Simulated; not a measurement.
The calculation used DFT PBEsol, scalar-relativistic, plane waves, PAW.

Settings: cutoff 420 eV, Γ-centred mesh 12×12×12 on the computed 4-atom cell, Gaussian smearing of 0.02 eV; no spin polarisation.

```
Be H N
1.0
     1.48044    0.85473    4.82151
    -1.48044    0.85473    4.82151
     0.00000   -1.70947    4.82151
Be H N
2 1 1
Direct
  0.76574 0.76574 0.76574
  0.23426 0.23426 0.23426
  0.00000 0.00000 0.00000
  0.50000 0.50000 0.50000
```

**Question.** Is this geometry at equilibrium? Which atom feels the largest force?

**Answer.** It isn't. Atom 1 (Be) feels (0.00, 0.00, 2.83) eV/Å, 2.827 eV/Å in size, and symmetry-related atoms feel the same size.

**Question.** Give all forces and the stress.

**Answer.**
```
atom Fx Fy Fz
 Be1  0.000  0.000   2.827
 Be2  0.000  0.000  -2.827
  H3  0.000  0.000   0.000
  N4  0.000  0.000   0.000
```
Stress (GPa, compression positive):
```
-35.69   0.00   0.00
  0.00 -35.69   0.00
  0.00   0.00 -34.03
```

Time and hardware: the PBEsol single point behind this (4 atoms in its input) took 12 s of wall time on one thread (processor not recorded). Launch command: `dft run input.yaml --threads 1 --pin off --max-ram 1331MiB --backend cpu --events-out ev --progress --plain --runs-dir out`. The program was a development build.
